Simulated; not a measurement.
RbCl:
```
RbCl
1.0
    3.93263     0.00000     0.00000
    0.00000     3.93263     0.00000
    0.00000     0.00000     3.93263
Rb Cl
1 1
Direct
  0.00000   0.00000   0.00000
  0.50000   0.50000   0.50000
```

The unnamed program at the r²SCAN level (PAW) gives a gap of 5.76 eV without spin–orbit coupling, maximum at M, minimum at Γ.

Q: What happens when spin–orbit coupling is switched on?

A: The gap stays essentially unchanged, to 5.76 eV; maximum at M, minimum at Γ.

Q: Give the electron effective mass with spin–orbit coupling.

A: 0.38 mₑ (isotropic).

Q: Give the hole effective mass with spin–orbit coupling.

A: 0.65, 4.7, 4.7 mₑ (principal values).

Space group Pm-3m (CsCl type). The first step of the workflow began from a Materials Project structure, measured or hypothetical; the Crystallography Open Database files this formula in space group No. 221, but the cells were not matched. It is not the phase usual at ambient conditions (space group No. 225). The cell was relaxed with r²SCAN under the symmetry of its start; phonons on a q-mesh show no instability.

Potentials: the later of the program's two PAW sets.
